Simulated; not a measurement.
Relaxed PbS (rock salt):

```
CELL_PARAMETERS angstrom
      0.00000     5.90270     5.90270
      2.95135     0.00000     2.95135
      2.95135     2.95135     0.00000
ATOMIC_POSITIONS crystal
  Pb 0.25000 0.50000 0.50000
  Pb 0.75000 0.50000 0.50000
  S  0.00000 0.00000 0.00000
  S  0.50000 0.00000 0.00000
```

The atoms are displaced by Q × the pattern below (from a DFPT mode at L = (0.5, 0.0, 0.0), largest move 1; Q in Å), at fixed cell. (q is in reciprocal vectors of the primitive cell; the cell shown is doubled to hold the pattern.)

```json
[
 {"atom": "Pb1", "x": "-0.577", "y": "0.577", "z": "0.577"},
 {"atom": "Pb2", "x": "0.577", "y": "-0.577", "z": "-0.577"}
]
```

Atoms not listed stay in place.

Level of theory: PBEsol (plane waves to 420 eV, PAW, scalar-relativistic). k mesh 5×10×10 (Γ-centred), Fermi-Dirac smearing 0.05 eV. PbS was relaxed with its symmetry unable to fall. Spin-orbit coupling is left out, though Pb is heavy. The relaxation of PbS began in P3_121 and ended in this group.

```tsv
Q (Å)	−dE/dQ from forces (eV/Å)
-0.180	3.062
-0.150	2.565
-0.120	2.061
-0.090	1.550
-0.060	1.036
-0.030	0.519
0.000	0.000
0.030	-0.519
0.060	-1.036
0.090	-1.550
0.120	-2.061
0.150	-2.565
0.180	-3.062
```

### Question
What harmonic wavenumber does the curvature at Q = 0 give?

### Answer
107 cm⁻¹. E″ = 17.30 eV/Å², M = Σ mᵢ|uᵢ|² = 414.4 u, ν̃ = 521.5·√(|E″|/M).

(For displaced atoms, the force is minus the slope of the energy, and its curvature is a force constant, which sets phonon frequencies.)
